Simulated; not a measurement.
Bi (A7 type, space group R-3m)

```
CELL_PARAMETERS angstrom
      2.26661     1.30863     3.88456
     -2.26661     1.30863     3.88456
      0.00000    -2.61726     3.88456
ATOMIC_POSITIONS crystal
  Bi 0.23718 0.23718 0.23718
  Bi 0.76282 0.76282 0.76282
```

Scan: atom 1 (Bi, nearest neighbour Bi at 3.091 Å; its periodic images, 4.5 Å or more away, move with it) is displaced along Cartesian [111], direction (0.577, 0.577, 0.577) in Cartesian axes, by s. The other atoms stay.

Method: PBE-D3(BJ) (plane waves to 420 eV, PAW, scalar-relativistic). k mesh 10×10×10 (Γ-centred), Fermi-Dirac smearing 0.05 eV. The energy includes the smearing's −TS. With partly filled bands, energies and forces of such displacements shift with the k mesh and the smearing. Bi was relaxed with its symmetry unable to fall. Spin-orbit coupling is left out, though Bi is heavy. ΔE is measured from the undisplaced structure. The last digit holds for this mesh only.

| s (Å) | ΔE (meV/cell) |
|---|---|
| -0.620 | withheld |
| -0.496 | 568.7 |
| -0.372 | 283.2 |
| -0.248 | 107.7 |
| -0.124 | 21.7 |
| 0.000 | 0.0 |
| 0.124 | 14.2 |
| 0.248 | 31.4 |
| 0.372 | 44.0 |
| 0.496 | 79.9 |
| 0.620 | 164.9 |

Q: Fit a polynomial form (powers 2, 3, 4) to the given rows and predict ΔE at s = -0.620.

A: Least squares on the 10 given rows: ΔE = (854.4)·s² + (-2006)·s³ + (2078)·s⁴, in meV/cell with s in Å; root-mean-square residual 11.15 meV/cell. At -0.620 the fit gives 1113.6 meV/cell; the calculation gives 978.4 meV/cell, so the extrapolation is off by 135.2 (+13.8 %). The quadratic term alone would give 328.4 meV/cell.

(A displaced cell: forces are minus the slopes of the energy, force constants its curvatures, and phonons follow from these.)
